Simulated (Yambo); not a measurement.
Absorption of KH (rock salt, space group Fm-3m, No. 225) with and without the electron-hole interaction (Yambo, LDA bands; 10×10×10 mesh, 1 valence and 6 conduction bands, static screening with 21 bands and a 4 Ry block, scissor 2.91 eV, Tamm-Dancoff; field along x).

| E (eV) | Im ε, BSE | Im ε, independent quasiparticles |
|---|---|---|
| 4.25 | 0.39 | 0.05 |
| 4.35 | 0.47 | 0.06 |
| 4.45 | 0.59 | 0.06 |
| 4.55 | 0.76 | 0.07 |
| 4.65 | 1.03 | 0.07 |
| 4.75 | 1.45 | 0.08 |
| 4.85 | 2.20 | 0.08 |
| 4.95 | 3.67 | 0.09 |
| 5.05 | 6.81 | 0.10 |
| 5.15 | 12.3 | 0.12 |
| 5.25 | 12.9 | 0.13 |
| 5.35 | 7.54 | 0.15 |
| 5.45 | 4.45 | 0.18 |
| 5.55 | 3.42 | 0.21 |
| 5.65 | 3.31 | 0.27 |
| 5.75 | 2.89 | 0.35 |
| 5.85 | 2.83 | 0.50 |
| 5.95 | 3.26 | 0.73 |
| 6.05 | 2.96 | 0.95 |
| 6.15 | 2.84 | 1.36 |
| 6.25 | 2.94 | 1.86 |
| 6.35 | 2.58 | 2.03 |
| 6.45 | 2.17 | 2.48 |
| 6.55 | 1.74 | 2.48 |
| 6.65 | 1.51 | 2.31 |
| 6.75 | 1.37 | 2.23 |
| 6.85 | 1.49 | 2.26 |
| 6.95 | 1.47 | 2.78 |
| 7.05 | 1.15 | 3.37 |
| 7.15 | 0.88 | 3.91 |
| 7.25 | 0.77 | 3.94 |
| 7.35 | 0.68 | 3.31 |
| 7.45 | 0.68 | 2.71 |
| 7.55 | 0.68 | 2.64 |
| 7.65 | 0.72 | 3.44 |
| 7.75 | 0.78 | 4.00 |
| 7.85 | 0.82 | 3.39 |
| 7.95 | 0.75 | 3.07 |
| 8.05 | 0.70 | 3.04 |
| 8.15 | 0.79 | 3.48 |
| 8.25 | 0.80 | 3.99 |
| 8.35 | 0.89 | 3.80 |
| 8.45 | 0.93 | 3.06 |
| 8.55 | 0.98 | 2.41 |
| 8.65 | 1.20 | 1.89 |
| 8.75 | 1.46 | 1.57 |
| 8.85 | 1.81 | 1.48 |
| 8.95 | 1.73 | 1.30 |
| 9.05 | 1.98 | 1.14 |
| 9.15 | 2.18 | 1.05 |
| 9.25 | 1.49 | 0.97 |
| 9.35 | 0.96 | 0.94 |
| 9.45 | 0.67 | 0.93 |
| 9.55 | 0.57 | 0.86 |
| 9.65 | 0.53 | 0.84 |
| 9.75 | 0.48 | 0.95 |
| 9.85 | 0.46 | 1.15 |
| 9.95 | 0.39 | 1.44 |
| 10.05 | 0.37 | 1.61 |
| 10.15 | 0.39 | 1.66 |
| 10.25 | 0.34 | 1.94 |
| 10.35 | 0.32 | 2.45 |
| 10.45 | 0.29 | 2.46 |
| 10.55 | 0.29 | 2.15 |
| 10.65 | 0.37 | 1.90 |
| 10.75 | 0.45 | 1.60 |
| 10.85 | 0.51 | 1.25 |
| 10.95 | 0.67 | 0.95 |
| 11.05 | 0.81 | 0.90 |
| 11.15 | 0.84 | 0.96 |

The scissor comes from a G0W0 run whose convergence isn't established. Broadening 0.15 eV. The band window holds all transitions up to 13.5 eV. Fine structure above the onset can come from the mesh.

Geometry of the Materials Project entry, not relaxed at this level; primitive cell a = b = c = 4.0111 Å, α = β = γ = 60.00°.
